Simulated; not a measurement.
W$_{2}$N (anti-CdI2 type, P-3m1), DFT-PBEsol with PAW potentials, all energies at zero smearing, with the estimated change up to a 700 eV cutoff added, with one set of potentials and settings (totals compare only within such a set). Cell of 3 atoms (1 N, 2 W): -20891.736 eV.

```json
[
 {"element": "N", "reference phase": "P2_13, 8 atoms in the cell", "E (eV/atom)": "-378.4882"},
 {"element": "W", "reference phase": "Im-3m, 1 atoms in the cell", "E (eV/atom)": "-10256.5620"}
]
```

Formation energy per atom, worked out: (-20891.736 − 1×(-378.4882) − 2×(-10256.5620))/3 = -0.041 eV/atom (-4 kJ per mol of atoms), at 0 K, without zero-point energy or fitted corrections.

A made-up cell: these elements were put on the sites of a structure type; neither database checked (COD, Materials Project) lists it. Its standing as an ambient phase is unchecked. The cell was relaxed with PBEsol under the symmetry of its start; of distortions, only those at the zone centre were tested. No spin polarisation was allowed. The references are the lowest solids computed at this level, not always the standard phases (solids in place of the gases). Spin–orbit coupling is left out wherever it is not named.

Potentials: the later of the program's two PAW sets.
